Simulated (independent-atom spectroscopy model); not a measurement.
Calculated thin-foil intensities (RBEB ionisation, xraylib yields and rates) for an ideal detector. Only a fixed set of main lines is modelled (Kα, Kβ; from Sc Lℓ, Lη, Lα, Lβ1-4,6,15, Lγ1-3; from Gd Mα and Mβ, which are rough), and Siegbahn partners within 80 eV are merged at their weighted mean. Lines under 0.5 % are left out. Conditions: 200 keV beam, spectrum up to 20 keV.

Question: Every element of the compound shows at least one peak. Which elements are present, and in what ratio?

```csv
energy (keV),relative intensity
2.307,84.6
2.422,100.0
2.464,5.2
2.525,51.0
9.419,3.2
10.731,6.1
10.839,53.7
11.712,0.56
12.480,0.79
12.691,2.7
12.976,11.6
13.024,20.5
13.211,2.9
15.248,4.2
15.582,0.69
15.709,0.81
```

In this model the signal per atom, relative to the largest, is 0.564 for the peak at 2.307, 1.00 for the peak at 2.422.

Answer: Bi₂S₃. Assignments: 2.307 S Kα1,2, 2.422 Bi Mα1,2, 2.464 S Kβ1,3, 2.525 Bi Mβ, 9.419 Bi Lℓ, 10.731 Bi Lα2, 10.839 Bi Lα1, 11.712 Bi Lη, 12.480 Bi Lβ6, 12.691 Bi Lβ4, 12.976 Bi Lβ2,15, 13.024 Bi Lβ1, 13.211 Bi Lβ3, 15.248 Bi Lγ1, 15.582 Bi Lγ2, 15.709 Bi Lγ3. Intensity over signal per atom gives S 84.6/0.564 ≈ 150, Bi 100.0/1.00 ≈ 100, in the ratio 3 : 2.
